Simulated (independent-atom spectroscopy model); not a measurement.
## X-ray reflectivity of BaTiO₃ / Hf / B₄C / C / SiO₂

Model calculation of the specular X-ray reflectivity by Parratt recursion with Névot-Croce roughness and Henke factors; no beam divergence or background; θ is the grazing angle of incidence, not 2θ. Photon energy 10000 eV; layers from the top.

| layer | density (g/cm³) | thickness (nm) | roughness of its top (nm) |
| --- | --- | --- | --- |
| BaTiO₃ | 5.38 | 19.4 | 0.76 |
| Hf | 13.02 | 1.96 | 0.59 |
| B₄C | 2.23 | 2.66 | 0.17 |
| C | 2.16 | 1.67 | 0.56 |
| SiO₂ | 2.2 | substrate | 0.24 |

```csv
θ (°),log₁₀ R
0.08,-0.02
0.11,-0.03
0.14,-0.04
0.17,-0.06
0.2,-0.09
0.23,-0.14
0.26,-0.32
0.29,-1.33
0.32,-1.08
0.35,-0.93
0.38,-1.37
0.41,-2.71
0.44,-1.68
0.47,-1.43
0.5,-1.58
0.53,-2.07
0.56,-2.50
0.59,-2.05
0.62,-1.88
0.65,-1.99
0.68,-2.33
0.71,-2.70
0.74,-2.49
0.77,-2.31
0.8,-2.33
0.83,-2.56
0.86,-2.89
0.89,-2.92
0.92,-2.74
0.95,-2.69
0.98,-2.82
1.01,-3.08
1.04,-3.27
1.07,-3.18
1.1,-3.09
1.13,-3.14
1.16,-3.32
1.19,-3.55
1.22,-3.59
1.25,-3.51
1.28,-3.50
1.31,-3.61
1.34,-3.82
1.37,-3.95
1.4,-3.92
1.43,-3.88
1.46,-3.93
1.49,-4.08
1.52,-4.23
1.55,-4.26
```

The reflectivity stays below one half from 0.26° on. Away from its ends the grid shows 8 minima deeper than 0.02 in log₁₀ R, and log₁₀ R is -4.3 at 1.55°.
